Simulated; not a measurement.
Unnamed-code input:

Unnamed-code input:
```yaml
crystal:
  lattice:
    - [1.8689268727, 1.0790254331, 6.1908980017]
    - [-1.8689268727, 1.0790254331, 6.1908980017]
    - [0.0, -2.1580508661, 6.1908980017]
  atoms:
    - { symbol: Y, position: [0.7418162735, 0.7418162735, 0.7418162735] }
    - { symbol: Y, position: [0.2581837265, 0.2581837265, 0.2581837265] }
    - { symbol: O, position: [0.6211837346, 0.6211837346, 0.6211837346] }
    - { symbol: O, position: [0.3788162654, 0.3788162654, 0.3788162654] }
    - { symbol: F, position: [0.1304338512, 0.1304338512, 0.1304338512] }
    - { symbol: F, position: [0.8695661488, 0.8695661488, 0.8695661488] }
kpoints:
  mp_grid: { grid: [9, 9, 9] }
basis: { xc_grid: 2 }
hamiltonian:
  xc: lda
  pseudopotentials: { paw: { folder: ./paw }, kind: paw }
scf:
  occupations: { method: gaussian, width: 0.01 }
relax:
  f_tol: 0.002
  max_steps: 60
  cell: { stress_tol: 0.015 }
output: { eigenvalues: true }
```

Output (shortened):

```
Relaxation: its limit of steps is 60 (relax.max_steps)
basis.fft_grid_basis auto: the FFT boxes are laid along the combinations [[1, 0, -1], [0, 1, -1], [0, 0, 1]] of the cell's own vectors, 3.738, 3.738 and 6.556 …
Pseudopotentials: kind: paw
Pseudopotential: Y, paw, valence charge 11
Pseudopotential: O, paw, valence charge 6
Pseudopotential: F, paw, valence charge 7
Functional definition: SPW92
Crystal: 6 atoms, lattice volume = 74.908 Å³
Basis set: ecut = 420 eV, 1455 PW (Γ), FFT grids on a1−a3, a2−a3, a3, exchange–correlation on 50×50×90 points (8 copies of the dense FFT grid, shifted against one another)
Bands: 30, of which v1, the nominal top of the filled ones, is band 24 counted from 1 (23 counted from 0)
Symmetry: 12 space group operations
Space group: R-3m (ITA 166), of the structure as read, at distance tolerance 4.2e-5 Å
k-points: 85 of 729
PAW frozen core: Y, regenerated for the run's functional, and the local potential with it
PAW frozen core: O, regenerated for the run's functional, and the local potential with it
PAW frozen core: F, regenerated for the run's functional, and the local potential with it
Initial density: superposition of atomic densities (chi_scale 0.1, normalization cell, long waves kept (reshape's long-wave potential 0.33 eV rms))
Initial wavefunctions: pseudopotential atomic-orbital guess
Eigensolver: davidson
Functional: x = slater, c = lda
all-band conjugate gradients solve this SCF's bands
SCF 1 converged in 9 iterations: F = -10202.647409 eV  dr2 = 8.94e-8
relax step   1: F+E_penalty+E_count = -10202.64740921 eV  Δ(F+E_penalty+E_count) = +0.000e0 eV  max|allowed force component| = 5.133e-3 eV/Å  Δτ_max = 0.0000 Å  P = -0.011 GPa  Ω = 74.908 Å³  (9 SCF iters, dr2 threshold 1.00e-7 eV, accepted)
density extrapolation: transplant  |δρ|_rms = 5.676e-2 e/Å³  SAD shift = 2.936e-4 e/Å³
Crystal: 6 atoms, lattice volume = 74.904 Å³
Initial density: handed on by an earlier stage of this run
Initial wavefunctions: those handed on with the density
SCF 2 converged in 5 iterations: F = -10202.647425 eV  dr2 = 5.56e-10
relax step   2: F+E_penalty+E_count = -10202.64742460 eV  Δ(F+E_penalty+E_count) = -1.539e-5 eV  max|allowed force component| = 1.878e-3 eV/Å  Δτ_max = 0.0003 Å  P = +0.004 GPa  Ω = 74.904 Å³  energy of the carried Pulay correction = +1.412e-5 eV  (5 SCF …
Crystal: 6 atoms, lattice volume = 74.904 Å³
Initial wavefunctions: pseudopotential atomic-orbital guess (no wavefunctions were taken with the density)
SCF 3 converged in 5 iterations: F = -10202.647417 eV  dr2 = 2.89e-12
relax step   3: F+E_penalty+E_count = -10202.64741702 eV  Δ(F+E_penalty+E_count) = +7.580e-6 eV  max|allowed force component| = 1.885e-3 eV/Å  Δτ_max = 0.0000 Å  P = +0.004 GPa  Ω = 74.904 Å³  stress off target by 4.19e-3 GPa  SCF on the basis re-selected at …
SCF converged after 5 iterations
Stability not checked: this state was not tested for a lower state beside it, because too few of the mixer's solves of this state at the end of the SCF gave a …
Free energy (F): -10202.647417 eV
Harris-Foulkes:  -10202.647417 eV  (|F-HF|=0.00e0)
Internal energy: -10202.647417 eV  (E = F + TS)
E sigma→0 (E₀):  -10202.647417 eV
Fermi energy:    11.036651 eV
--- Per-component energies (eV) ---
  E_band       = -188.630210
  E_kinetic    = 1371.203321
  E_local      = -2642.405625  (includes V_loc(G=0)·N_el)
  E_nonlocal   = 346.497342
  E_hartree    = 924.702468
  E_xc         = -652.023283
  E_vxc        = -794.759840  (∫ρ·V_xc dr)
  E_paw        = -6116.408150  (= ΣΔE_a)
  E_vpaw       = -318.573367  (= ΣTr[D̂ρ^β])
  E_aug_tail   = 0.003048  (compensation charges beyond the density's cutoff)
  E_ewald      = -3435.296053
  E_core_change = 1.079517  (= ΣΔE_core)
  E_smearing   =  0.000000  (= −TS)
  E_closure    = 0.000000  (closes the sum)
  Σ components = -10202.647417   (vs F -10202.647417, Δ=0.00e0)
--- Forces (eV/Å), atoms counted from 1 ---
  atom   1  Y      0.00000000     0.00000000     0.00188532
  atom   2  Y      0.00000000     0.00000000    -0.00188532
  atom   3  O      0.00000000     0.00000000     0.00147105
  atom   4  O      0.00000000     0.00000000    -0.00147105
  atom   5  F      0.00000000     0.00000000    -0.00154149
  atom   6  F      0.00000000     0.00000000     0.00154149
  max |Σ_I F_I| component: 2.89e-19 eV/Å
--- Stress (GPa, compression-positive) ---
        0.004192       0.000000       0.000000
        0.000000       0.004192       0.000000
        0.000000       0.000000       0.003932
  P = ⅓ Tr σ = 0.0041 GPa (0.041 kbar)
  The stress holds the Pulay correction. Without it, at fixed plane waves, as pw.x and ABINIT print it: P = -0.5276 GPa
  The stress includes an estimate of the error left by incomplete SCF convergence (largest component  0.0000 GPa; it does not cover the PAW one-centre terms).
--- Band table (eV; the first three rows and the last of 85) ---
  k-point 0: bands = ["-30.7264", "-30.6461", "-14.0931", "-12.9482", "-11.0345", "-10.7358", "-10.7358", "-10.6321", "-10.6232", "-10.6232", "-6.4813", "-6.1477", "3.7018", "3.8235", "3.8235", "4.7468", "4.7468", "4.9420", "6.7365", "6.9801", "6.9801", …
  k-point 1: bands = ["-30.7187", "-30.6430", "-14.0747", "-13.0239", "-11.2545", "-10.7821", "-10.7501", "-10.6427", "-10.6394", "-10.4401", "-6.3870", "-6.1035", "3.6996", "3.8520", "3.9359", "4.7942", "4.8470", "4.8537", "6.7886", "6.9393", "7.0059", …
  k-point 2: bands = ["-30.6982", "-30.6358", "-14.0273", "-13.2131", "-11.5345", "-10.9464", "-10.7859", "-10.6800", "-10.6309", "-10.2491", "-6.1522", "-5.9785", "3.7422", "3.9211", "4.0326", "4.7509", "4.9960", "5.0965", "6.4612", "6.8562", "7.1308", …
  k-point 84: bands = ["-30.7021", "-30.6598", "-14.0449", "-13.0166", "-11.5107", "-10.7951", "-10.7335", "-10.6567", "-10.6293", "-10.1404", "-6.4127", "-6.2133", "3.9000", "3.9828", "4.0559", "4.7248", "4.8652", "4.9625", "6.4852", "6.7736", "6.9512", …
  band table: 30 of 30 bands, residual norms ≤ 1.0e-3 eV
--- Relaxed structure (2 steps of the walk, 2 accepted, 1 SCFs on fresh bases) ---
  F+E_penalty+E_count = -10202.64741702 eV   max|allowed force component| = 1.885e-3 eV/Å   (the final SCF, on the basis selected at the relaxed cell)
to start a new deck from the relaxed geometry:
  cell:  # Å, volume = 74.9039 Å³
    - [1.8688501358269944, 1.0789811290114508, 6.191054717219913]
    - [-1.8688501358269944, 1.0789811290114508, 6.191054717219913]
    - [0.0, -2.157962257972901, 6.191054717228628]
  atoms:
    - { symbol: Y, position: [0.7418016622539455, 0.7418016622539455, 0.7418016622539453] }
    - { symbol: Y, position: [0.2581983377460548, 0.2581983377460548, 0.2581983377460547] }
    - { symbol: O, position: [0.6211876807004607, 0.6211876807004607, 0.6211876807004606] }
    - { symbol: O, position: [0.3788123192995395, 0.3788123192995395, 0.3788123192995394] }
    - { symbol: F, position: [0.13043334808272117, 0.13043334808272117, 0.13043334808272114] }
    - { symbol: F, position: [0.869566651917279, 0.869566651917279, 0.8695666519172787] }
```

Cost: about 21 core-seconds (a rough figure) on shared cores.

The first step of the workflow began from a Materials Project structure, measured or hypothetical; the Crystallography Open Database files this formula in space group No. 166, but the cells were not matched. Its standing as an ambient phase is unchecked. The cell was relaxed with LDA under the symmetry of its start; its stability against distortions is not shown here. No spin polarisation was allowed. Scalar-relativistic: spin–orbit coupling is off unless named, which matters more the heavier the elements.

Potentials: the earlier of the program's two PAW sets. The files were generated under PBE; for other functionals the program regenerates the frozen cores, and for LDA and PBEsol the local potential too.

The unnamed code is a plane-wave DFT program.
